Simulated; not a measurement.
A run. Input:

Input:
```yaml
crystal:
  lattice:
    - [3.8209077436, 0.0, 0.0]
    - [-1.9104538718, 3.3090031715, 0.0]
    - [0.0, 0.0, 8.6329240213]
  atoms:
    - { symbol: Al, position: [0.0, 0.4998223227, 0.6666666667] }
    - { symbol: Al, position: [0.5001776773, 0.5001776773, 0.0] }
    - { symbol: Al, position: [0.4998223227, 0.0, 0.3333333333] }
    - { symbol: P, position: [0.0, 0.4998858978, 0.1666666667] }
    - { symbol: P, position: [0.5001141022, 0.5001141022, 0.5] }
    - { symbol: P, position: [0.4998858978, 0.0, 0.8333333333] }
kpoints:
  mp_grid: { grid: [8, 8, 4] }
hamiltonian:
  xc: pbesol
  pseudopotentials: { paw: { folder: ./paw }, kind: paw }
scf:
  occupations: { method: fixed }
dielectric: { raman: true }
```

Output (shortened):

```
Pseudopotential: Al, paw, valence charge 3
Pseudopotential: P, paw, valence charge 5
Functional definition: PBEsol
Crystal: 6 atoms, lattice volume = 109.149 Å³
Basis set: ecut = 420 eV, 2129 PW (Γ), exchange–correlation on 54×54×120 points (8 copies of the dense FFT grid, shifted against one another)
Bands: 18, of which v1, the nominal top of the filled ones, is band 12 counted from 1 (11 counted from 0)
Symmetry: 6 space group operations
k-points: 132 of 256 (irreducible under 1 space group operation, time reversal used)
SCF iter   1: F=—  HF=-3796.941924 eV  |F-HF|=—  |Δ(HF+E_count)|=         —  Δρ=4.31e-2  dr2=2.43e0  ethr=3.10e-3  ⟨swp⟩=6.5  Hψ=13547  notcnv=0  defer=365
preconditioner: auto → Resta (q_TF=auto, 2.120 Å⁻¹)
SCF iter   2: F=—  HF=-3796.357787 eV  |F-HF|=—  |Δ(HF+E_count)|=   5.84e-1  Δρ=2.33e-2  dr2=5.83e-1  ethr=3.10e-3  ⟨swp⟩=3.0  Hψ=5181  notcnv=0  defer=507
SCF iter   3: F=—  HF=-3796.188151 eV  |F-HF|=—  |Δ(HF+E_count)|=   1.70e-1  Δρ=3.36e-3  dr2=1.03e-2  ethr=2.43e-3  ⟨swp⟩=2.6  Hψ=3727  notcnv=0  defer=515
SCF iter   4: F=—  HF=-3796.187160 eV  |F-HF|=—  |Δ(HF+E_count)|=   9.91e-4  Δρ=4.37e-4  dr2=1.18e-4  ethr=4.28e-5  ⟨swp⟩=3.7  Hψ=3917  notcnv=0  defer=525
SCF iter   5: F=—  HF=-3796.187234 eV  |F-HF|=—  |Δ(HF+E_count)|=   7.39e-5  Δρ=4.04e-5  dr2=1.61e-6  ethr=4.92e-7  ⟨swp⟩=2.7  Hψ=3609  notcnv=0  defer=528
SCF iter   6: F=—  HF=-3796.187236 eV  |F-HF|=—  |Δ(HF+E_count)|=   2.09e-6  Δρ=4.15e-6  dr2=2.40e-8  ethr=6.73e-9  ⟨swp⟩=2.4  Hψ=3730  notcnv=0  defer=521
SCF iter   7: F=—  HF=-3796.187236 eV  |F-HF|=—  |Δ(HF+E_count)|=   2.21e-9  Δρ=5.39e-7  dr2=2.52e-10  ethr=9.99e-11  ⟨swp⟩=2.4  Hψ=3748  notcnv=0  defer=521
SCF iter   8: F=-3796.187236 eV  HF=-3796.187236 eV  |F-HF|=0.00e0  |Δ(HF+E_count)|=  7.00e-11  Δρ=9.33e-8  dr2=1.11e-11  ethr=1.00e-12  ⟨swp⟩=12.6  Hψ=15768  notcnv=0
SCF 1 converged in 8 iterations: F = -3796.187236 eV  dr2 = 1.11e-11
NSCF: frozen V_eff on 2 k-points
DFPT response loops at Γ: preconditioner auto → Resta (q_TF=auto, 2.120 Å⁻¹)  ε∞=8.5 (no band partly filled) …
── the response to a field inside a basis, on 14×14×6 k-points: an SCF that follows is theirs, and a resumed run solves both again ──
Crystal: 6 atoms, lattice volume = 109.149 Å³
Bands: 13, of which v1, the nominal top of the filled ones, is band 12 counted from 1 (11 counted from 0)
k-points: 315
SCF iter   1: F=—  HF=-3796.182341 eV  |F-HF|=—  |Δ(HF+E_count)|=         —  Δρ=4.99e-5  dr2=7.53e-7  ethr=1.00e-1
preconditioner: auto → Resta (q_TF=auto, 2.120 Å⁻¹)
SCF iter   2: F=—  HF=-3796.182342 eV  |F-HF|=—  |Δ(HF+E_count)|=   4.61e-7  Δρ=2.72e-5  dr2=2.25e-7  ethr=3.14e-9
SCF iter   3: F=—  HF=-3796.182342 eV  |F-HF|=—  |Δ(HF+E_count)|=   2.04e-7  Δρ=1.55e-6  dr2=1.68e-9  ethr=9.37e-10
SCF iter   4: F=-3796.182342 eV  HF=-3796.182342 eV  |F-HF|=1.14e-11  |Δ(HF+E_count)|=  1.41e-10  Δρ=3.19e-7  dr2=6.64e-11  ethr=7.00e-12
SCF 1 converged in 4 iterations: F = -3796.182342 eV  dr2 = 6.64e-11
DFPT response loops at Γ: preconditioner auto → Resta (q_TF=auto, 2.120 Å⁻¹)  ε∞=7.8 (no band partly filled) …
DFPT response loops at Γ: mixed as the last ones told, above
SCF converged after 8 iterations
Free energy (F): -3796.187236 eV
Harris-Foulkes:  -3796.187236 eV  (|F-HF|=0.00e0)
Internal energy: -3796.187236 eV  (E = F + TS)
E sigma→0 (E₀):  -3796.187236 eV
Fermi energy:    6.763537 eV
--- Per-component energies (eV) ---
  E_band       = 41.045007
  E_kinetic    = 275.713385
  E_local      = -167.442919  (includes V_loc(G=0)·N_el)
  E_nonlocal   = 127.995380
  E_hartree    = 55.381261
  E_xc         = -329.639976
  E_vxc        = -272.499036  (∫ρ·V_xc dr)
  E_paw        = -2999.963330  (= ΣΔE_a)
  E_vpaw       = -33.484306  (= ΣTr[D̂ρ^β])
  E_aug_tail   = -0.000008  (compensation charges beyond the density's cutoff)
  E_ewald      = -758.426734
  E_core_change = 0.195706  (= ΣΔE_core)
  E_smearing   =  0.000000  (= −TS)
  E_closure    =  0.000000  (closes the sum)
  Σ components = -3796.187236   (vs F -3796.187236, Δ=0.00e0)
  [band-id]    e_kinetic+e_local+e_nonlocal+2·e_hartree+e_vxc+e_vpaw+e_augmentation_tail = 41.045019   (vs E_band 41.045007, Δ=1.13e-5)
--- Band table (eV; the first three rows and the last of 132) ---
  k-point 0: bands = ["-5.8240", "-4.2397", "-4.2397", "1.8097", "1.8097", "4.4597", "5.6149", "5.6149", "6.3992", "6.3992", "6.7217", "6.7635", "8.8042", "8.8042", "8.9447", "11.1320", "11.1320", "11.2763"]
  k-point 1: bands = ["-5.7183", "-4.8989", "-3.5455", "0.6060", "3.2656", "4.5431", "5.1632", "6.0194", "6.0901", "6.3609", "6.4760", "6.6806", "8.6136", "9.1681", "9.3494", "10.6339", "10.9615", "11.7183"]
  k-point 2: bands = ["-5.4049", "-5.4049", "-3.1836", "0.0696", "4.7619", "4.7619", "4.7861", "4.7861", "6.1907", "6.3505", "6.5821", "6.5821", "8.5605", "9.5554", "9.5554", "10.4521", "11.1212", "11.2062"]
  k-point 131: bands = ["-3.8885", "-3.2271", "-3.1580", "0.1306", "0.5706", "2.3525", "2.5746", "3.5338", "4.3780", "4.7942", "4.9112", "5.3865", "8.2194", "8.7864", "8.9820", "9.6268", "10.2939", "10.9687"]
--- Dielectric response (ions clamped): 3 representative field directions + reference, inside a basis on a mesh of 1176 k-points (Σ response iterations 15) ---
  ε∞ (high-frequency dielectric tensor):
       12.632099     0.000000     0.000000
        0.000000    12.632099     0.000000
        0.000000     0.000000    14.054726
  Born effective charges Z* (e; rows j = field, columns β = displacement):
    site 0:
         2.96616    0.40713    0.00101
         0.40713    2.49605    0.00058
         0.00079    0.00045    2.64556
    site 1:
         2.96616   -0.40713   -0.00101
        -0.40713    2.49605    0.00058
        -0.00079    0.00045    2.64556
    site 2:
         2.26099    0.00000    0.00000
         0.00000    3.20122   -0.00116
         0.00000   -0.00091    2.64556
    site 3:
        -2.90244   -0.29676    0.00073
        -0.29676   -2.55977    0.00042
         0.00114    0.00066   -2.64556
    site 4:
        -2.90244    0.29676   -0.00073
         0.29676   -2.55977    0.00042
        -0.00114    0.00066   -2.64556
    site 5:
        -2.38843    0.00000    0.00000
         0.00000   -3.07378   -0.00085
         0.00000   -0.00132   -2.64556
  Z* charge neutrality: 6.139e-3 e pre-enforcement
  solved inside a basis spanned on kpoints, on 14×14×6 k-points transformed towards the longest dipole …
  Raman tensors (in the event stream and the table raman_tensors.tsv) …
```

Cost: about 27 core-minutes (a rough figure) on shared cores.

Space group P6_422. The start of the workflow was typed in or built on a structure type; neither database checked (COD, Materials Project) lists it. It is not the phase usual at ambient conditions (space group No. 216). The PBEsol relaxation kept the symmetry of its start; of distortions, only those at the zone centre were tested. Point labels and valley counts follow the cell and symmetry of the run, lower than the named group.

Potentials: the earlier of the program's two PAW sets. The files were generated under PBE; for other functionals the program regenerates the frozen cores, and for LDA and PBEsol the local potential too.

The program is a plane-wave DFT code.
